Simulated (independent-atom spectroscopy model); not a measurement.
Ion backscattering of Gd₃Zn₁₁

Material: Gd₃Zn₁₁, density 7.742 g/cm³ (from a cell in the Crystallography Open Database). Calculated for a thin film: kinematic factor at the mean atomic weight, Rutherford cross section in the laboratory frame with L'Ecuyer screening, area = atoms × cross section. Energy loss, isotope splitting and nuclear resonances are left out, resolution is ideal, and atoms about as light as the ion give no peak.

Conditions: 0.2 MeV ¹H ions, scattering angle 120°.

```csv
energy (keV),assignment,relative intensity,kinematic factor,cross section (b/sr)
191.0,Zn,84.0,0.9548,50.6
196.2,Gd,100.0,0.9810,221
```

Question: How do the shares of the listed intensity compare with the atomic fractions?

Answer: Gd: 54.4 % of the intensity, 21.4 % of the atoms; Zn: 45.6 % of the intensity, 78.6 % of the atoms. The Rutherford cross section grows roughly as Z².
